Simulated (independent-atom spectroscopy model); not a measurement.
## X-ray reflectivity of CeO₂ / GaAs

Calculated: specular X-ray reflectivity by Parratt recursion with Névot-Croce roughness and Henke factors; no beam divergence or background; θ is the grazing angle of incidence, not 2θ. Photon energy 8047.8 eV; layers from the top.

```tsv
layer	density (g/cm³)	thickness (nm)	roughness of its top (nm)
CeO₂	6.26	3.45	0.97
GaAs	5.32	substrate	0.63
```

```
θ (°)  log₁₀ R
  0.1    -0.04
 0.15    -0.06
  0.2    -0.08
 0.25    -0.12
  0.3    -0.23
 0.35    -0.99
  0.4    -1.37
 0.45    -1.64
  0.5    -1.86
 0.55    -2.06
  0.6    -2.24
 0.65    -2.41
  0.7    -2.58
 0.75    -2.75
  0.8    -2.93
 0.85    -3.10
  0.9    -3.29
 0.95    -3.48
    1    -3.68
 1.05    -3.89
  1.1    -4.11
 1.15    -4.35
  1.2    -4.60
 1.25    -4.88
  1.3    -5.19
 1.35    -5.51
  1.4    -5.84
 1.45    -6.11
  1.5    -6.24
 1.55    -6.25
  1.6    -6.23
 1.65    -6.22
  1.7    -6.23
 1.75    -6.27
  1.8    -6.33
 1.85    -6.41
  1.9    -6.51
 1.95    -6.63
    2    -6.76
 2.05    -6.90
```

The reflectivity stays below one half from 0.35° on. Away from its ends the grid shows 1 minimum deeper than 0.02 in log₁₀ R, and log₁₀ R is -6.9 at 2.05°.
